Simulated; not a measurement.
LaIO$_{3}$ single point

input.yaml

```yaml
crystal:
  lattice:
    - [4.496837, 0.0, 0.0]
    - [0.0, 4.496837, 0.0]
    - [0.0, 0.0, 4.496837]
  atoms:
    - { symbol: O, position: [0.5, 0.5, 0.0] }
    - { symbol: O, position: [0.0, 0.5, 0.5] }
    - { symbol: O, position: [0.5, 0.0, 0.5] }
    - { symbol: La, position: [0.0, 0.0, 0.0] }
    - { symbol: I, position: [0.5, 0.5, 0.5] }
  symmetry: { tolerance: 0.0003 }
kpoints:
  mp_grid: { grid: [6, 6, 6], shift: [0, 0, 0] }
  band_path:
    path:
      - [0.0, 0.0, 0.0]
      - [0.0, 0.5, 0.0]
      - [0.5, 0.5, 0.0]
      - [0.0, 0.0, 0.0]
      - [0.5, 0.5, 0.5]
      - [0.0, 0.5, 0.0]
      - [0.5, 0.5, 0.5]
      - [0.5, 0.5, 0.0]
    npoints: 8
magnetization:
  spin_polarized: false
scf:
  occupations: { method: methfessel_paxton, width: 0.0331 }
  lower_state_search: "off"
  max_iter: 200
hamiltonian:
  pseudopotentials: { kind: paw }
  xc: pbe
basis:
  ecutwfc: 420
  fft_grid_basis: typed
output:
  forces: true
  stress: true
  eigenvalues: true
  bader: true
  populations: true
  elf: true
  write_potential: true
  volumetric_format: npy
  dos:
    e_range: [-12, 8]
    de: 0.05
    projected: { site_lists: { I: [I], La: [La], O: [O] } }
checkpoint:
  read: saved_state
```

The run starts from an earlier solution of this cell. 

Parts of the output:

```
SCF iter   1: F=—  Δρ=5.36e-3  dr2=3.51e-2
SCF iter   2: F=—  S|Δr|=    0.00e0  Δρ=1.70e-3  dr2=2.88e-3
SCF iter   3: F=—  S|Δr|=    0.00e0  Δρ=6.10e-4  dr2=4.87e-4
SCF iter   4: F=—  S|Δr|=    0.00e0  Δρ=1.71e-4  dr2=3.25e-5
SCF iter   5: F=—  S|Δr|=    0.00e0  Δρ=8.34e-5  dr2=5.02e-6
SCF iter   6: F=—  S|Δr|=    0.00e0  Δρ=6.67e-5  dr2=3.39e-6
SCF iter   7: F=—  S|Δr|=    0.00e0  Δρ=2.81e-5  dr2=6.56e-7
SCF iter   8: F=-15462.3148 eV  S|Δr|=    0.00e0  Δρ=5.69e-6  dr2=2.90e-8
Free energy (F): -15462.3148 eV
Harris-Foulkes:  -15462.3148 eV  (|F-HF|=1.89e-8)
Internal energy: -15462.3155 eV  (E = F + TS)
E sigma→0 (E₀):  -15462.3150 eV
Entropy (-TS):   0.0007 eV (0.148 meV/atom)
Fermi energy:    11.1173 eV
--- Per-component energies (eV) ---
  E_band       = -383.6060
  E_kinetic    = 892.6193
  E_local      = -3344.8491  (includes V_loc(G=0)·N_el)
  E_nonlocal   = 150.9942
  E_hartree    = 1525.7539
  E_xc         = -486.2513
  E_vxc        = -555.1143  (∫ρ·V_xc dr)
  E_paw        = -10702.4438  (= ΣΔE_a)
  E_vpaw       = -578.7760  (= ΣTr[D̂ρ^β])
  E_aug_tail   = 0.0066  (compensation charges beyond the density's cutoff)
  E_ewald      = -3498.1454
  E_smearing   = 0.0007  (= −TS)
--- Stress (GPa, compression-positive) ---
       -5.0668       0.0000       0.0000
        0.0000      -5.0668       0.0000
        0.0000       0.0000      -5.0668
  P = ⅓ Tr σ = -5.0668 GPa (-50.668 kbar)
```

Origin: a known structure type with other elements, at an estimated volume, so it need not be a known compound. Caveats: many states at the Fermi level without spin polarisation, so a magnetic state may lie lower; f levels without a U or exact exchange are poorly placed.

The run behind this (5 atoms in its input) needed 36 s (wall time) on one thread (processor not recorded). The program was a development build.
